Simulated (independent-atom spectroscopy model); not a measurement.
## Electron backscattering and penetration of CeO₂

Material: CeO₂, density 7.22 g/cm³ (nominal value). Monte Carlo simulation with 6000 electron tracks, free-atom Dirac elastic cross sections and the Joy-Luo stopping power; no straggling, secondaries or channelling.

Beam tilt 70° from the normal.

```csv
beam (keV),backscatter coefficient,mean exit energy / beam energy,depth holding 99 % of tracks (nm),median deposition depth (nm),radius holding 90 % of exits (nm)
2,0.58,0.75,33,6.2,21
7,0.61,0.81,210,49,130
50,0.64,0.85,5100,1300,2800
```

Run: 1.4 s of CPU time on 1 thread of Intel(R) Xeon(R) Processor @ 2.60GHz (shared host), peak memory 0.87 GiB.
